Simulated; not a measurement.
Monolayer Mo2CO2 (M2XT2 MXene (mixed sites)-type, P3m1 in the vacuum cell, 5 atoms) under equal strain ε along x and y, atoms relaxed, plane-wave PAW PBE. Strained cells keep size and symmetry, so buckling is not allowed; words on stability below refer to the unstrained layer.

```csv
ε (%),tension xx (N/m)
-4,-18.83
-2,-8.43
0,0.00
2,6.73
4,?
```

Task: Fit the shown tensions and predict the withheld one.

Result: A parabola gives σ = 0.04 + 379.7ε + (-2294)ε² N/m, whose slope estimates C11 + C12. At ε = 0.04 that is 11.56 N/m. The run itself gave 11.94 N/m.

The layer was typed in or built on a layer type; whether it exists free-standing was not checked. The PBE relaxation kept the symmetry of its start; whether a distortion lowers the energy is not shown. No spin polarisation was allowed. No Hubbard U is applied.

Potentials: the later of the program's two PAW sets.
